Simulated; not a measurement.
Question: Each is relaxed and computed with r²SCAN in a plane-wave PAW code. Which is the only one with a gap?
A. PdS2, Pbca (Pd on 4a, S on 8c)
B. LaGe2Pd2, I4/mmm (La on 2a, Ge on 4e, Pd on 4d)
C. LaAs2Pd2, I4/mmm (La on 2a, As on 4e, Pd on 4d)
D. GePd2, P-62m (Ge on 2c, Ge on 1b, Pd on 3g, Pd on 3f)

Answer: A, PdS2, Pbca (Pd on 4a, S on 8c). PdS2: gap 0.36 eV (indirect); LaAs2Pd2: metal; GePd2: metal; LaGe2Pd2: metal. Standing as an ambient phase not checked: PdS2, Pbca (Pd on 4a, S on 8c); LaAs2Pd2, I4/mmm (La on 2a, As on 4e, Pd on 4d); GePd2, P-62m (Ge on 2c, Ge on 1b, Pd on 3g, Pd on 3f); LaGe2Pd2, I4/mmm (La on 2a, Ge on 4e, Pd on 4d). Weakly bound layers, chains or molecules computed without a dispersion correction, so cells and soft constants are ill determined: PdS2, Pbca (Pd on 4a, S on 8c). All cells were relaxed under the symmetry of their starts (and spin orders); stability against distortions was not tested throughout. Rows with no word on spin ran without spin polarisation. Scalar-relativistic: spin–orbit coupling is off unless named, which matters more the heavier the elements.

Potentials: the earlier of the program's two PAW sets. The files were generated under PBE; for other functionals the program regenerates the frozen cores, and for LDA and PBEsol the local potential too.
